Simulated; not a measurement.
GaCuBr4 in space group P-42c (No. 112; Ga on 2d, Cu on 2e, Br on 8n) at seven volumes, plane-wave PAW LDA, shape and atoms relaxed at each. One row is withheld.

```json
[
 {"V (Å³/atom)": "23.744", "P (GPa)": "2.52", "gap on the k-mesh (eV)": "1.65"},
 {"V (Å³/atom)": "24.527", "P (GPa)": "1.45", "gap on the k-mesh (eV)": "1.65"},
 {"V (Å³/atom)": "25.310", "P (GPa)": "0.62", "gap on the k-mesh (eV)": "1.65"},
 {"V (Å³/atom)": "26.093", "P (GPa)": "0.00", "gap on the k-mesh (eV)": "1.66"},
 {"V (Å³/atom)": "26.875", "P (GPa)": "-0.46", "gap on the k-mesh (eV)": "1.66"},
 {"V (Å³/atom)": "27.658", "P (GPa)": "-0.84", "gap on the k-mesh (eV)": "1.65"},
 {"V (Å³/atom)": "28.441", "P (GPa)": "?", "gap on the k-mesh (eV)": "?"}
]
```

Q: Fit the shown pressures and predict the withheld one.

A: P = (3/2)B₀(x^(7/2) − x^(5/2))[1 + (3/4)(B′ − 4)(x − 1)] with x = (V₀/V)^(2/3). Least squares on the six rows gives V₀ = 26.091 Å³/atom, B₀ = 18.3 GPa, B′ = 8.34. At V = 28.441, x = 0.9441 and P = -1.09 GPa. The run itself gave -1.06 GPa.

Q: Do the same for the gap.

A: A parabola in y = ln(V/V₀) gives E_g = 1.66 + (0.0)y + (-1)y² eV; at y = 0.0862 that is 1.65 eV. The run gave 1.64 eV.

The first step of the workflow began from a Materials Project structure, measured or hypothetical; the Crystallography Open Database copy checked does not list it. Its standing as an ambient phase is unchecked. The LDA relaxation kept the symmetry of its start; phonons on a q-mesh show no instability. No spin polarisation was allowed. Scalar-relativistic: spin–orbit coupling is off unless named, which matters more the heavier the elements.

Potentials: the later of the program's two PAW sets.
